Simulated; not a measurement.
## Will Ti and Hf mix in Ti?

Computed with an electronic-structure code, DFT PBE, scalar-relativistic, plane waves, PAW. Settings: 420 eV cutoff, 14×10×8 k-mesh, Gaussian smearing of 0.10 eV, no spin polarisation.

Starting point, cell and atoms relaxed:

```yaml
crystal:
  lattice:
    - [1.46923, 2.54478, 0.00000]
    - [0.00000, 0.00000, 4.65063]
    - [4.40769, -2.54478, 0.00000]
  atoms:
    - { symbol: Ti, position: [0.50000, 0.25000, 0.83333] }
    - { symbol: Ti, position: [0.00000, 0.25000, 0.33333] }
    - { symbol: Ti, position: [0.50000, 0.75000, 0.16667] }
    - { symbol: Ti, position: [0.00000, 0.75000, 0.66667] }
```

Hf takes some of the 4 Ti sites (atoms counted from 1 above); cell and atoms relax within the symmetry of each ordered start. Mixing energies are taken at zero smearing, per mixed site, over the two end members in this structure (P6_3/mmc (194); 17.39 and 22.54 Å³/atom), which needn't be the usual structure of either.

Spin-orbit coupling is left out, which matters for the bands and energies of heavy elements.

The lowest cell of each fraction:

```json
{"x(Hf)": "0.250", "sites with Hf": "3", "ΔH (meV/site)": "34.3"}
{"x(Hf)": "0.500", "sites with Hf": "2 4", "ΔH (meV/site)": "25.7"}
{"x(Hf)": "0.750", "sites with Hf": "2 3 4", "ΔH (meV/site)": "31.7"}
```

Read these as a regular solution, ΔH = Ω x(1 − x). What Ω does each fraction give, and does one Ω describe them?

```json
{"x(Hf)": "0.250", "x(1 − x)": "0.1875", "Ω (meV)": "183", "ideal entropy (k_B/site)": "0.562"}
{"x(Hf)": "0.500", "x(1 − x)": "0.2500", "Ω (meV)": "103", "ideal entropy (k_B/site)": "0.693"}
{"x(Hf)": "0.750", "x(1 − x)": "0.1875", "Ω (meV)": "169", "ideal entropy (k_B/site)": "0.562"}
```

A least-squares fit gives Ω = 141 meV. The values spread by 80 meV, so the parabola is a rough summary: ordered cells differ in their arrangement as well as their fraction, and the curve can be lopsided.

What does that say about mixing at finite temperature?

Ω > 0 means a miscibility gap at low temperature. With ideal entropy the free energy Ωx(1 − x) + k_BT[x ln x + (1 − x) ln(1 − x)] loses its double well at T_c = Ω/2k_B = 820 K. At 1000 K the spinodal, x(1 − x) = k_BT/2Ω, has no solution, so the solution is stable at all fractions. The end members differ by 9.0 % in mean lattice spacing, so strain energy is a likely large part of Ω. The estimate takes small ordered cells for a random alloy and leaves out vibrations, short-range order, melting and other structures, so it gives a scale, not a phase diagram.

Cost: 6 runs of about 28 core-minutes in all, on Intel Xeon Platinum 8375C (Ice Lake) (shared hosts).